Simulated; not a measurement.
TlCl (CsCl type, Pm-3m), a = 3.8304 Å, b = 3.8304 Å, c = 3.8304 Å, α = 90.00°, β = 90.00°, γ = 90.00°.

Relaxed with r²SCAN+D4. Independent-particle spectrum: no excitons, no local fields, no scissors shift; 0.1 eV broadening; ε₁ of the summed bands alone.

### Question
Tabulate the dielectric function from plane-wave PAW r²SCAN+D4.

### Answer


```
E (eV)  ε₁ xx  ε₂ xx
------  -----  -----
0.0      5.11   0.00
0.3      5.12   0.00
0.6      5.15   0.00
0.9      5.21   0.00
1.2      5.30   0.00
1.5      5.42   0.00
1.8      5.59   0.00
2.1      5.83   0.00
2.4      6.28   0.02
2.7      6.62   0.57
3.0      6.71   0.81
3.3      6.98   0.98
3.6      7.55   1.19
3.9      8.03   2.16
4.2      8.15   2.81
4.5      8.51   3.45
4.8      9.44   4.38
5.1     10.40   8.05
5.4      7.82  11.69
5.7      2.24  11.43
6.0     -1.49   9.40
6.3     -0.83   6.55
6.6     -0.44   6.08
6.9     -1.75   5.19
7.2     -0.97   3.49
7.5      0.05   3.20
7.8      0.27   3.91
8.1      0.07   3.77
8.4     -0.53   3.50
8.7     -0.25   3.62
9.0     -1.85   3.20
9.3     -1.25   1.32
9.6     -0.22   0.89
9.9      0.65   1.02
10.2     1.11   1.55
10.5     1.11   2.25
10.8     0.89   2.51
11.1     0.10   3.05
11.4    -0.57   2.16
11.7    -0.38   1.62
12.0    -0.15   1.32
```

### Question
From ε at 4.4 eV (xx: 8.34 + 3.22i), find n, k, the normal reflectivity and the absorption coefficient.

### Answer
n = 2.94, k = 0.548, R = 26 %, α = 2kE/ħc = 240000 cm⁻¹.

With all bands, ε∞ without local fields is 5.26. DFPT, with local fields, gives 4.97.

The cell was relaxed with r²SCAN+D4 under the symmetry of its start; phonons on a q-mesh show no instability. Scalar-relativistic: spin–orbit coupling is off unless named, which matters more the heavier the elements.

Potentials: the later of the program's two PAW sets.
